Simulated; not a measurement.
# Fields on a plane of CaO (rock salt)

```
CELL_PARAMETERS angstrom
      0.00000     2.35390     2.35390
      2.35390     0.00000     2.35390
      2.35390     2.35390     0.00000
ATOMIC_POSITIONS crystal
  Ca 0.00000 0.00000 0.00000
  O  0.50000 0.50000 0.50000
```

The slice is a {111} plane (indices of the conventional cell) through the point (0.500, 0.500, 0.500) (fractional), spanned by u = [100] and v = [-1 2 0] in vectors of this cell: u (3.33 Å) and v (5.77 Å, at 90° to u). It covers one period; positions are fractions (u, v).

Atoms on it: O at (0.00, 0.00); O at (0.50, 0.50).

Method: LDA (plane waves to 420 eV, PAW, scalar-relativistic). k mesh 12×12×12. These are valence fields of a PAW run, semicore shells included where kept as valence: close to a nucleus they are smooth pseudo fields. CaO was relaxed with its symmetry unable to fall. The relaxation of CaO began in Cmce and ended in this group.

```
|xxxx@+=+%xxx|
|xxx%*-.-#%xx|
|xx@%=. .=%%x|
|%%#*-. .-*#%|
|-==+==-==+==|
| .-*#%%%#*-.|
| .=%@xxx%%=.|
|.-*%xxxxx%#-|
|=+@xxxxxxx%+|
|+#@xxxxxxx@#|
|=+%xxxxxxx@+|
|.-#%xxxxx%*-|
| .=%%xxx@%=.|
| .-*#%%%#*-.|
|-==+==-==+==|
|%%#*-. .-*#%|
|xx%%=. .=%@x|
|xxx%#-.-*%xx|
|xxxx%+=+@xxx|
|xxxx@#+#@xxx|
```
Scale: ten equal steps from 5.32 (start of ' ') to 8.46 (end of '@'), in the order ' .:-=+*#%@'. Values: electrostatic potential energy of an electron, from the cell's mean, in eV. The map has 12 points along u (one character each, u = 0 at the left) and 20 along v (v = 0 in the bottom row). Points within 1 Å of a nucleus are blanked (x), as the pseudised field means little there. The zero, the cell's mean, hangs on the PAW cores.

| v \ u | 0.00 | 0.17 | 0.33 | 0.50 | 0.67 | 0.83 |
|---|---|---|---|---|---|---|
| 0.90 | 0.3 | -0.1 | -0.8 | -1.1 | -0.8 | -0.1 |
| 0.80 | -0.7 | -0.9 | -1.1 | -1.1 | -1.1 | -0.9 |
| 0.70 | -1.1 | -1.1 | -0.9 | -0.7 | -0.9 | -1.1 |
| 0.60 | -1.1 | -0.8 | -0.1 | 0.3 | -0.1 | -0.8 |
| 0.50 | -1.1 | -0.6 | 0.4 | 0.9 | 0.4 | -0.6 |
| 0.40 | -1.1 | -0.8 | -0.1 | 0.3 | -0.1 | -0.8 |
| 0.30 | -1.1 | -1.1 | -0.9 | -0.7 | -0.9 | -1.1 |
| 0.20 | -0.7 | -0.9 | -1.1 | -1.1 | -1.1 | -0.9 |
| 0.10 | 0.3 | -0.1 | -0.8 | -1.1 | -0.8 | -0.1 |
| 0.00 | 0.9 | 0.4 | -0.6 | -1.1 | -0.6 | 0.4 |

Values: log₁₀ of the valence density in e/Å³. The scale is logarithmic, as a density can span decades between atoms and voids.
